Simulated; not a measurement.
CoNiN$_{2}$:
```xyz
4
Lattice="1.3692 0.7905 5.7429 -1.3692 0.7905 5.7429 0.0000 -1.5811 5.7429" Properties=species:S:1:pos:R:3 pbc="T T T"
Co     0.0000     0.0000     8.6144
Ni     0.0000     0.0000     0.0000
N      0.0000     0.0000    15.4343
N      0.0000     0.0000     1.7944
```
The run is spin-polarised and ends weakly ferromagnetic, with 0.24 μB per cell; ↓ is the majority spin.

Relaxed with PBE. Special points in fractions of this cell's reciprocal vectors: Γ (0.000, 0.000, 0.000); T (0.500, 0.500, 0.500); H2 (0.821, 0.179, 0.500); H0 (0.500, -0.179, 0.179); L (0.500, 0.000, 0.000); S0 (0.340, -0.340, 0.000); S2 (0.660, 0.000, 0.340); F (0.500, 0.000, 0.500).

Question: List the band energies nearest the Fermi level at these points for DFT-PBE with PAW potentials.

Answer: In eV from the Fermi level; about four levels below and three above (degenerate sets whole), none deeper than 8.9 eV; points with the same levels are listed once.

```
k                             below                above
----  -----------------------------  -------------------
Γ ↑   -1.42 -1.42 -1.30 -1.30 -1.28  0.14 0.14 3.65 3.65
T ↑   -1.57 -1.57 -1.41 -1.41 -0.39  1.06 1.06 3.22 3.22
H2 ↑        -0.96 -0.85 -0.61 -0.10       0.89 2.45 2.72
L ↑         -0.83 -0.33 -0.25 -0.09       0.89 2.54 2.97
S0 ↑        -0.90 -0.88 -0.65 -0.04       0.86 2.49 2.64
F ↑         -1.39 -0.83 -0.33 -0.12       0.65 3.11 3.50
Γ ↓   -1.45 -1.45 -1.42 -1.35 -1.35  0.08 0.08 3.57 3.57
T ↓   -1.74 -1.74 -1.44 -1.44 -0.52  1.01 1.01 3.13 3.13
H2 ↓        -1.02 -1.00 -0.70 -0.26       0.81 2.37 2.65
L ↓   -1.03 -1.03 -0.42 -0.36 -0.13       0.85 2.47 2.88
S0 ↓        -1.03 -0.95 -0.77 -0.18       0.77 2.41 2.57
F ↓         -1.48 -1.03 -0.36 -0.26       0.57 3.03 3.41
```

Space group R-3m. The start of the workflow was typed in or built on a structure type; neither database checked (COD, Materials Project) lists it. Whether it is the stable phase at ambient conditions was not checked. The PBE relaxation kept the symmetry of its start; its stability against distortions is not shown here. The final state is weakly ferromagnetic, on a 17×17×17 k-mesh. A run started ferromagnetic on a 14×14×14 mesh lost its moment, so the ground state may be non-magnetic and the spin splitting shown here is uncertain. Its formation energy is positive at this level, so the cell may be metastable or incomplete. No Hubbard U is applied.

Potentials: the earlier of the program's two PAW sets.
